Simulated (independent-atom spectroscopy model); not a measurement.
## Photoelectron survey of SrLaEuNbO₆

Material: SrLaEuNbO₆, density 6.193 g/cm³ (from a DFT-relaxed cell). Simulated without chemical shifts from Dirac-Slater cross sections, dipole angular factors and TPP-2M paths; analyser transmission is flat. The TPP-2M gap parameter is set to 0, which shortens the paths if the solid is an insulator. At this photon energy non-dipole terms are ignored and TPP-2M is extrapolated. Listed are full shells bound by more than 14 eV, with kinetic energy above 150 eV and area above 1 % of the strongest (a doublet is listed only if both partners pass the cuts on binding and kinetic energy, and then whole if its stronger partner passes 1 %); Auger lines and the 2s levels of N, O and F are left out, and shallow levels are bands in real solids.

Input settings:

```yaml
task: "xps"
elements: ["Sr", "La", "Eu", "Nb", "O"]
counts: [1, 1, 1, 1, 6]
density: 6.193   # g/cm^3
photon_energy: 2984.3   # eV
source_analyser_angle: 45   # deg
valence_electrons: 60
tpp_gap_parameter: 0.0   # eV
```

Conditions: photon energy 2984.3 eV, 45° between source and analyser.

Peaks as binding energy (eV) (assignment, relative intensity): 16.8 (La 5p3/2, 2.5), 19.3 (La 5p1/2, 1.3), 20.1 (Sr 4p3/2, 2.2), 21.6 (Sr 4p1/2, 1.2), 22.0 (Eu 5p, 4.6), 30.8 (Nb 4p3/2, 3.5), 32.0 (Eu 5s, 1.6), 32.6 (Nb 4p1/2, 1.9), 34.3 (La 5s, 1.4), 38.9 (Sr 4s, 1.6), 56.4 (Nb 4s, 2.2), 102.5 (La 4d5/2, 13.4), 105.3 (La 4d3/2, 9.4), 127.7 (Eu 4d5/2, 22.0), 133.0 (Eu 4d3/2, 15.6), 134.2 (Sr 3d5/2, 6.5), 136.0 (Sr 3d3/2, 4.5), 196.0 (La 4p3/2, 15.4), 202.3 (Nb 3d5/2, 11.0), 205.0 (Nb 3d3/2, 7.7), 205.8 (La 4p1/2, 8.1), 257.0 (Eu 4p3/2, 20.6), 270.0 (Sr 3p3/2, 18.2), 274.7 (La 4s, 6.7), 280.3 (Sr 3p1/2, 9.7), 284.0 (Eu 4p1/2, 10.7), 358.7 (Sr 3s, 9.8), 360.0 (Eu 4s, 8.5), 360.6 (Nb 3p3/2, 23.8), 376.1 (Nb 3p1/2, 12.7), 466.6 (Nb 3s, 11.7), 532.0 (O 1s, 42.9), 836.0 (La 3d5/2, 65.7), 853.0 (La 3d3/2, 45.9), 1127.5 (Eu 3d5/2, 100.0), 1128.0 (La 3p3/2, 53.4), 1158.6 (Eu 3d3/2, 70.1), 1209.0 (La 3p1/2, 26.7), 1362.0 (La 3s, 17.6), 1481.0 (Eu 3p3/2, 59.7), 1614.0 (Eu 3p1/2, 27.7), 1800.0 (Eu 3s, 16.6), 1940.0 (Sr 2p3/2, 72.1), 2007.0 (Sr 2p1/2, 36.7), 2216.0 (Sr 2s, 19.8), 2371.0 (Nb 2p3/2, 66.4), 2465.0 (Nb 2p1/2, 31.7), 2698.0 (Nb 2s, 11.5).

Q: How do the shares of the listed intensity compare with the atomic fractions?

A: Eu: 34.6 % of the intensity, 10.0 % of the atoms; La: 25.8 % of the intensity, 10.0 % of the atoms; Nb: 17.8 % of the intensity, 10.0 % of the atoms; Sr: 17.6 % of the intensity, 10.0 % of the atoms; O: 4.1 % of the intensity, 60.0 % of the atoms. Subshell cross sections and mean free paths differ from peak to peak.
